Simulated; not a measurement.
A starting guess for SiSnO3:

```xyz
5
Lattice="3.6624 0.0000 0.0000 0.0000 3.6624 0.0000 0.0000 0.0000 3.7469" Properties=species:S:1:pos:R:3 pbc="T T T"
Si     1.8312     1.8312     1.6925
Sn     0.0000     0.0000     0.0000
O      1.8312     1.8312     3.3621
O      1.8312     0.0000     1.4182
O      0.0000     1.8312     1.4182
```

What pressure and largest force component does r²SCAN in a plane-wave PAW code find here?

3.9 GPa and 0.64 eV/Å.

Cell and atoms are relaxed under the start's symmetry. What changes?

The volume grows by 13.2 % and the energy changes by -119 meV/atom; space group P4mm. Structure at the end of this first relaxation, on a coarse k-mesh:
```xyz
5
Lattice="3.4650 0.0000 0.0000 0.0000 3.4650 0.0000 0.0000 0.0000 4.7369" Properties=species:S:1:pos:R:3 pbc="T T T"
Si     1.7325     1.7325     2.3268
Sn     0.0000     0.0000     0.0989
O      1.7325     1.7325     3.9419
O      1.7325     0.0000     1.8042
O      0.0000     1.7325     1.8042
```

A made-up cell: these elements were put on the sites of a structure type; neither database checked (COD, Materials Project) lists it. Whether it is the stable phase at ambient conditions was not checked. Symmetry was held in the r²SCAN relaxation; whether a distortion lowers the energy is not shown. Spin–orbit coupling is left out wherever it is not named.

Potentials: the earlier of the program's two PAW sets. The files were generated under PBE; for other functionals the program regenerates the frozen cores, and for LDA and PBEsol the local potential too.
